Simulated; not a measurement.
Here is the system:

Ta$_{2}$N:
```cif
data_N3Ta6
_chemical_formula_sum 'Ta6 N3'
_space_group_name_H-M_alt 'P-31m'
_space_group_IT_number 162
_space_group_name_Hall '-P 3 2'
_cell_length_a 5.31444
_cell_length_b 5.31444
_cell_length_c 4.95581
_cell_angle_alpha 90.000
_cell_angle_beta 90.000
_cell_angle_gamma 120.000
loop_
_atom_site_label
_atom_site_type_symbol
_atom_site_symmetry_multiplicity
_atom_site_Wyckoff_symbol
_atom_site_fract_x
_atom_site_fract_y
_atom_site_fract_z
_atom_site_occupancy
Ta1 Ta 6 k 0.33290 0.33290 0.24717 1
N1 N 2 d 0.33333 0.66667 0.50000 1
N2 N 1 a 0.00000 0.00000 0.00000 1
```

This is the PBE-relaxed structure.

Question: All from plane-wave PAW PBE, unless another level is named. Give the electronic character.

Answer: metallic (no gap).

Question: Predict the formation energy from the elements (no fitted shifts).

Answer: -0.91 eV/atom.

Question: Predict the density of states at the Fermi level.

Answer: 0.32 states/eV per atom (mean over ±0.08 eV).

The first step of the workflow began from a Materials Project structure, measured or hypothetical; the Crystallography Open Database copy checked does not list it. Its standing as an ambient phase is unchecked. The cell was relaxed with PBE under the symmetry of its start; whether a distortion lowers the energy is not shown. No spin polarisation was allowed. With an odd number of electrons in the cell and no spin polarisation, the count alone makes it a metal. The references are the lowest solids computed at this level, not always the standard phases (solids in place of the gases). Spin–orbit coupling is left out wherever it is not named.

Potentials: the later of the program's two PAW sets.
